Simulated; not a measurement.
Input, command and steps of a relaxation.

```yaml
crystal:
  lattice:
    - [2.008518571, 1.1596187376, 9.3105024088]
    - [-2.008518571, 1.1596187376, 9.3105024088]
    - [0.0, -2.3192374752, 9.3105024088]
  atoms:
    - { symbol: P, position: [0.4, 0.4, 0.4] }
    - { symbol: P, position: [0.6, 0.6, 0.6] }
    - { symbol: S, position: [0.0, 0.0, 0.0] }
    - { symbol: S, position: [0.2095, 0.2095, 0.2095] }
    - { symbol: S, position: [0.7905, 0.7905, 0.7905] }
basis:
  ecutwfc: 420
kpoints:
  mp_grid: { grid: [6, 6, 6] }
hamiltonian:
  xc: pbe
scf:
  occupations: { method: gaussian, width: 0.1 }
  lower_state_search: "off"
output:
  forces: true
  stress: true
  eigenvalues: true
relax:
  adjacent_minimum: "off"
  f_tol: 0.04
  max_steps: 70
  cell: { stress_tol: 0.4 }
```

```bash
dft run input.yaml --threads 1 --pin off --max-ram 2560MiB --backend cpu --events-out ev --progress --plain --runs-dir out
```

Level of theory: DFT PBE, scalar-relativistic, plane waves, PAW.

Of 10 frames 10 are shown, positions in Å and forces in eV/Å; the SCF threshold varies from step to step. Steps run on the plane waves of an earlier cell, with a Pulay correction in the pressure. The basis is chosen afresh for the last frame, the zero of the energies, and at times for earlier ones too; energy and pressure step there, also at an unchanged geometry. The end is built of layers, and without a dispersion correction their distances are poorly fixed.

```xyz
5
Lattice="2.0085 1.1596 9.3105 -2.0085 1.1596 9.3105 0.0000 -2.3192 9.3105" Properties=species:S:1:pos:R:3:forces:R:3 pbc="T T T" step=1 free_energy_over_end_meV_per_atom=722.79 pressure_GPa=-15.38
P     0.0000    0.0000   11.1726    0.0000    0.0000    0.9033
P     0.0000    0.0000   16.7589    0.0000    0.0000   -0.9033
S     0.0000    0.0000    0.0000    0.0000    0.0000    0.0000
S     0.0000    0.0000    5.8517    0.0000    0.0000    2.2386
S     0.0000    0.0000   22.0799    0.0000    0.0000   -2.2386
5
Lattice="1.9195 1.1082 8.8562 -1.9195 1.1082 8.8562 0.0000 -2.2164 8.8562" Properties=species:S:1:pos:R:3:forces:R:3 pbc="T T T" step=2 free_energy_over_end_meV_per_atom=296.55 pressure_GPa=-12.05
P     0.0000    0.0000   10.6579    0.0000    0.0000   -0.2603
P     0.0000    0.0000   15.9108    0.0000    0.0000    0.2603
S     0.0000    0.0000    0.0000    0.0000    0.0000    0.0000
S     0.0000    0.0000    5.7349    0.0000    0.0000    1.0083
S     0.0000    0.0000   20.8338    0.0000    0.0000   -1.0083
5
Lattice="1.8227 1.0523 8.6103 -1.8227 1.0523 8.6103 0.0000 -2.1047 8.6103" Properties=species:S:1:pos:R:3:forces:R:3 pbc="T T T" step=3 free_energy_over_end_meV_per_atom=86.16 pressure_GPa=-6.36
P     0.0000    0.0000   10.2977    0.0000    0.0000   -0.6296
P     0.0000    0.0000   15.5333    0.0000    0.0000    0.6296
S     0.0000    0.0000    0.0000    0.0000    0.0000    0.0000
S     0.0000    0.0000    5.6616    0.0000    0.0000    0.2449
S     0.0000    0.0000   20.1693    0.0000    0.0000   -0.2449
5
Lattice="1.7252 0.9960 8.5847 -1.7252 0.9960 8.5847 0.0000 -1.9921 8.5847" Properties=species:S:1:pos:R:3:forces:R:3 pbc="T T T" step=4 free_energy_over_end_meV_per_atom=17.40 pressure_GPa=2.28
P     0.0000    0.0000   10.1048    0.0000    0.0000    0.3560
P     0.0000    0.0000   15.6492    0.0000    0.0000   -0.3560
S     0.0000    0.0000    0.0000    0.0000    0.0000    0.0000
S     0.0000    0.0000    5.7486    0.0000    0.0000    0.1088
S     0.0000    0.0000   20.0054    0.0000    0.0000   -0.1088
5
Lattice="1.7374 1.0031 9.0309 -1.7374 1.0031 9.0309 0.0000 -2.0062 9.0309" Properties=species:S:1:pos:R:3:forces:R:3 pbc="T T T" step=5 free_energy_over_end_meV_per_atom=5.55 pressure_GPa=0.73
P     0.0000    0.0000   10.6037    0.0000    0.0000   -0.2755
P     0.0000    0.0000   16.4890    0.0000    0.0000    0.2755
S     0.0000    0.0000    0.0000    0.0000    0.0000    0.0000
S     0.0000    0.0000    6.1842    0.0000    0.0000   -0.2980
S     0.0000    0.0000   20.9085    0.0000    0.0000    0.2980
5
Lattice="1.7324 1.0002 9.2198 -1.7324 1.0002 9.2198 0.0000 -2.0004 9.2198" Properties=species:S:1:pos:R:3:forces:R:3 pbc="T T T" step=6 free_energy_over_end_meV_per_atom=1.89 pressure_GPa=-0.03
P     0.0000    0.0000   10.8066    0.0000    0.0000   -0.0586
P     0.0000    0.0000   16.8527    0.0000    0.0000    0.0586
S     0.0000    0.0000    0.0000    0.0000    0.0000    0.0000
S     0.0000    0.0000    6.3266    0.0000    0.0000    0.0028
S     0.0000    0.0000   21.3327    0.0000    0.0000   -0.0028
5
Lattice="1.7278 0.9975 9.4421 -1.7278 0.9975 9.4421 0.0000 -1.9950 9.4421" Properties=species:S:1:pos:R:3:forces:R:3 pbc="T T T" step=7 free_energy_over_end_meV_per_atom=0.62 pressure_GPa=0.27
P     0.0000    0.0000   11.0195    0.0000    0.0000    0.0570
P     0.0000    0.0000   17.3067    0.0000    0.0000   -0.0570
S     0.0000    0.0000    0.0000    0.0000    0.0000    0.0000
S     0.0000    0.0000    6.5508    0.0000    0.0000    0.0288
S     0.0000    0.0000   21.7754    0.0000    0.0000   -0.0288
5
Lattice="1.7282 0.9978 9.6229 -1.7282 0.9978 9.6229 0.0000 -1.9956 9.6229" Properties=species:S:1:pos:R:3:forces:R:3 pbc="T T T" step=8 free_energy_over_end_meV_per_atom=0.07 pressure_GPa=0.15
P     0.0000    0.0000   11.2052    0.0000    0.0000    0.0161
P     0.0000    0.0000   17.6634    0.0000    0.0000   -0.0161
S     0.0000    0.0000    0.0000    0.0000    0.0000    0.0000
S     0.0000    0.0000    6.7286    0.0000    0.0000    0.0082
S     0.0000    0.0000   22.1400    0.0000    0.0000   -0.0082
5
Lattice="1.7296 0.9986 9.7904 -1.7296 0.9986 9.7904 0.0000 -1.9971 9.7904" Properties=species:S:1:pos:R:3:forces:R:3 pbc="T T T" step=9 free_energy_over_end_meV_per_atom=-0.13 pressure_GPa=0.04
P     0.0000    0.0000   11.3737    0.0000    0.0000   -0.0012
P     0.0000    0.0000   17.9975    0.0000    0.0000    0.0012
S     0.0000    0.0000    0.0000    0.0000    0.0000    0.0000
S     0.0000    0.0000    6.8968    0.0000    0.0000   -0.0059
S     0.0000    0.0000   22.4744    0.0000    0.0000    0.0059
5
Lattice="1.7296 0.9986 9.7904 -1.7296 0.9986 9.7904 0.0000 -1.9971 9.7904" Properties=species:S:1:pos:R:3:forces:R:3 pbc="T T T" step=10 free_energy_over_end_meV_per_atom=0.00 pressure_GPa=0.04
P     0.0000    0.0000   11.3737    0.0000    0.0000   -0.0011
P     0.0000    0.0000   17.9975    0.0000    0.0000    0.0011
S     0.0000    0.0000    0.0000    0.0000    0.0000    0.0000
S     0.0000    0.0000    6.8968    0.0000    0.0000   -0.0059
S     0.0000    0.0000   22.4744    0.0000    0.0000    0.0059
```

The start puts this composition into another compound's structure type, which needn't suit it. At the end the space group is R-3m (tolerance 0.05 Å).

Time: 25 s on 1 thread of Intel(R) Xeon(R) 6975P-C (Granite Rapids) (shared host), peak memory 0.44 GiB.

The k mesh is coarse.